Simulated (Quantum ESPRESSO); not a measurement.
pw.x input (Quantum ESPRESSO 7.5; PBE, PseudoDojo stringent norm-conserving files, scalar-relativistic):

```
&CONTROL
  calculation = 'scf'
  pseudo_dir = './pseudo'
  outdir = './out'
  tprnfor = .true.
  tstress = .true.
/
&SYSTEM
  ibrav = 0
  nat = 4
  ntyp = 2
  ecutwfc = 124.0
  ecutrho = 496.0
  occupations = 'smearing'
  smearing = 'fd'
  degauss = 0.002
  nbnd = 31
/
&ELECTRONS
  conv_thr = 4e-10
/
ATOMIC_SPECIES
Si 28.0850 Si.upf
Ge 72.6300 Ge.upf
CELL_PARAMETERS angstrom
  3.902383396828   0.000000000000   0.000000000000
 -1.951191698414   3.379563156960   0.000000000000
  0.000000000000   0.000000000000   6.434069920000
ATOMIC_POSITIONS crystal
Si   0.666666667000   0.333333333000   0.874703370100
Si   0.333333333667   0.666666666333   0.374703370100
Ge   0.666666667000   0.333333333000   0.500296629900
Ge   0.333333333667   0.666666666333   0.000296629900
K_POINTS automatic
9 9 4 0 0 0
```

End of the output:

```

[...]
     the Fermi energy is     8.8951 ev
!    total energy              =   -1135.49509181 Ry
     estimated scf accuracy    <          6.5E-11 Ry
     smearing contrib. (-TS)   =      -0.00000017 Ry
     internal energy E=F+TS    =   -1135.49509164 Ry
     The total energy is F=E-TS. E is the sum of the following terms:
     one-electron contribution =   -1083.76451055 Ry
     hartree contribution      =     529.59627935 Ry
     xc contribution           =    -116.38869699 Ry
     ewald contribution        =    -464.93816345 Ry
     convergence has been achieved in   8 iterations
     Forces acting on atoms (cartesian axes, Ry/au):
     atom    1 type  1   force =     0.00000000    0.00000000   -0.00046861
     atom    2 type  1   force =     0.00000000    0.00000000   -0.00046861
     atom    3 type  2   force =     0.00000000   -0.00000000    0.00046861
     atom    4 type  2   force =    -0.00000000   -0.00000000    0.00046861
     Total force =     0.000937     Total SCF correction =     0.000032
     Computing stress (Cartesian axis) and pressure
          total   stress  (Ry/bohr**3)                   (kbar)     P=       25.61
   0.00016927   0.00000000  -0.00000000           24.90        0.00       -0.00
   0.00000000   0.00016927  -0.00000000            0.00       24.90       -0.00
   0.00000000   0.00000000   0.00018365            0.00        0.00       27.02
```
In a gapped system the printed Fermi energy is only some level inside the gap.

Spin-orbit coupling is not included.

Geometry relaxed with PBEsol.
